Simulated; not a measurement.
The pitch of a micro-beam scales with √(E/ρ), and the ratio of shear to bulk modulus hints at brittleness.

The yardstick is WC. A doubly clamped beam 5 μm long and 200 nm thick, first flexural mode, no residual stress.

Methods, by column: K, G: PBEsol, elastic tensor, Hill average; density, volume per atom: PBEsol, relaxed cell.

Runs started from generated or typed cells of the structure named: TaSi2; Ge3N4; Zr3N4; ZrN; WC. No claim is made that these are known or stable phases: TaN (P-62m, hP6); GaAl2N3 (Cm, mS24). Over 15 meV/atom above the lowest phase of their formula at hand: Ge3N4 (50 meV/atom, PBEsol). Spin–orbit coupling is left out unless named.

```csv
crystal,K (GPa),G (GPa),density (g/cm³),V (Å³/atom)
ZrB2 (P6/mmm),250,244,6.20,10.08
"TaN (P-62m, hP6)",329,197,14.44,11.21
ZrC (rock salt),236,171,6.74,12.72
TaSi2 (P6₂22),197,150,9.18,14.30
"GaAl2N3 (Cm, mS24)",197,114,4.26,10.77
Ge3N4 (Fd-3m),233,167,6.52,9.96
Zr3N4 (I-43d),245,142,7.27,10.75
ZrN (rock salt),269,162,7.41,11.79
"WC (P-6m2), reference",409,297,15.81,10.28
```

Model: Pugh ratio k = G/K (over about 0.57 points to brittle, under it to ductile behaviour); E = 9KG/(3K + G); bar speed = √(E/ρ); f = 1.028 √(E/ρ) t/L², in MHz for km/s, nm and μm.

**Question.** Compute G/K, E, bar speed and beam frequency for Zr3N4, showing the steps.

**Answer.** 
1. k = 142/245 = 0.58
2. E = 9 × 245 × 142/(3 × 245 + 142) = 357.0 GPa
3. bar speed: √(357.0/7.27) = 7.01 km/s
4. f = 1.028 × 7.01 × 200/5² = 57.7 MHz

**Question.** Which order results for beam frequency (highest first)?

**Answer.** The same steps for every row:

| crystal | k = G/K | E (GPa) | bar speed (km/s) | beam frequency (MHz) |
|---|---|---|---|---|
| ZrB2 (P6/mmm) | 0.98 | 552.3 | 9.44 | 77.6 |
| TaN (P-62m, hP6) | 0.60 | 492.7 | 5.84 | 48.0 |
| ZrC (rock salt) | 0.72 | 413.2 | 7.83 | 64.4 |
| TaSi2 (P6₂22) | 0.76 | 358.9 | 6.25 | 51.4 |
| GaAl2N3 (Cm, mS24) | 0.58 | 286.7 | 8.20 | 67.4 |
| Ge3N4 (Fd-3m) | 0.72 | 404.4 | 7.88 | 64.8 |
| Zr3N4 (I-43d) | 0.58 | 357.0 | 7.01 | 57.7 |
| ZrN (rock salt) | 0.60 | 404.7 | 7.39 | 60.8 |
| WC (P-6m2), reference | 0.73 | 717.4 | 6.74 | 55.4 |

Ranking by beam frequency, highest first: ZrB2 (77.6 ± 1.6), GaAl2N3 (Cm, mS24) (67.4 ± 1.5), Ge3N4 (64.8 ± 1.4) ≈ ZrC (64.4 ± 1.4), ZrN (60.8 ± 1.3), Zr3N4 (57.7 ± 1.3), WC (55.4 ± 1.2), TaSi2 (51.4 ± 1.1), TaN (P-62m, hP6) (48.0 ± 1.0). The ± follows from allowances picked for this note (K 5 %, G 5 %, density 1 %), carried to first order and added in quadrature; ≈ joins neighbours closer than their two ± added in quadrature. 6 of the 8 others clearly beat the reference on this figure.

**Question.** How does K go with volume per atom in this set, and what is the usual reason?

**Answer.** The usual expectation is that K falls with volume per atom (bulk modulus is bond energy per volume, so short bonds count steeply). These rows show no such trend (rank correlation −0.22 over 9 rows); without Ge3N4 it is −0.46.

Polycrystal averages of solids that hold B, C, N, O or Si, with a universal anisotropy index under 0.8. Film stress and anchors shift real frequencies, and Pugh's ratio is a rule of thumb. Where several phases of a formula are at hand, those over 0.1 eV/atom above the lowest were not drawn (by r²SCAN where it compared them, else by the largest value; a layered or molecular lowest phase counts only with a dispersion term); other phases could lie lower still. Rows were sampled with a lean to familiar crystals, related or not, whatever their agreement with measurement; tables with many equal figures were not kept. Limits of the draw: G over 60 GPa and over half of K, three elements at most and B, C, N, O or Si among them, no carbonates, anisotropy index under 0.8; for moduli and speeds, an anisotropy index under 2.5, no layered crystals; no unfamiliar magnets, and cubic perovskites only if shown or known to be stable. As a rule kept out of such tables: 4f compounds, open-shell compounds run without a Hubbard term, cells found unstable in the tests at hand, cells close to a higher symmetry, and runs set to a pressure or over 12 % in volume from the crystal's fullest run.
